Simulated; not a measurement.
**Formation energy of RaAu2, relaxed from a MoPt2-type start to space group I4/mmm (read at 0.02 Å)**

Level of theory: DFT, PBEsol, scalar-relativistic, no spin polarisation; plane waves to 600 eV with PAW datasets, 10×10×10 k-mesh, Gaussian smearing of 0.05 eV. The datasets are the program's generated set soft_2.

This is a trial structure made by placing the elements on a prototype's sites, so it needn't be the stable form.

Symmetry: I4/mmm, No. 139, tetragonal system. Conventional cell: a = 4.251 Å, b = 4.251 Å, c = 9.568 Å, α = 90.00°, β = 90.00°, γ = 90.00°. Ra (site symmetry 4/mmm) is surrounded by 10 Au at 3.27 to 3.37 Å. Au (site symmetry 4mm) is surrounded by 5 Au at 3.04 to 3.48 Å and 5 Ra at 3.27 to 3.37 Å. (Neighbours are counted to 15 % beyond the shortest distance.)

The elements were computed in their standard states with the same datasets, cutoff and functional (metals past bismuth relaxed, though not below 94.5 % of their measured volumes, the rest of the way estimated from pressure and bulk modulus). Total energies depend on the potentials used, so only differences within one code and one set of settings carry meaning.

Energy of the relaxed cell (3 atoms, smearing extrapolated to zero): -41200.650 eV. Elements, in eV/atom: Ra -15185.392, Au -13007.101.

Q: What is the formation energy?

A: [-41200.650 − (1 × -15185.392 + 2 × -13007.101)] / 3 = -0.35 eV/atom, or -34 kJ per mole of atoms.

The value is for 0 K, without zero-point energy. A negative value shows stability against the elements alone, not against other compounds or structures.

For elements this heavy, spin–orbit coupling would shift levels and gaps; it isn't included here.

The PBEsol single point behind this (3 atoms in its input) needed 25 s of wall time on 4 threads (processor not recorded). The program was a development build.
